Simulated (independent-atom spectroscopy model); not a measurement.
**MgAu₃: microprobe k-ratios**

Material: MgAu₃, density 14.759 g/cm³ (from a DFT-relaxed cell). k-ratios are calculated against notional pure-element standards by Monte Carlo with 8000 tracks; absorption is included, secondary fluorescence is not, and H to Be give no line.

Beam 25 keV at normal incidence, take-off angle 52.5°.

```csv
line,mass share (%),k-ratio,k / mass fraction,escaping fraction,mean depth (nm)
Mg Kα,3.9,0.0222,0.56,0.32,290
Au Mα,96.1,0.935,0.97,0.62,280
```

Run: 0.86 s of CPU time on 1 thread of Intel(R) Xeon(R) Processor @ 2.60GHz (shared host), peak memory 0.87 GiB. The time includes the standards where they had not yet been cached.
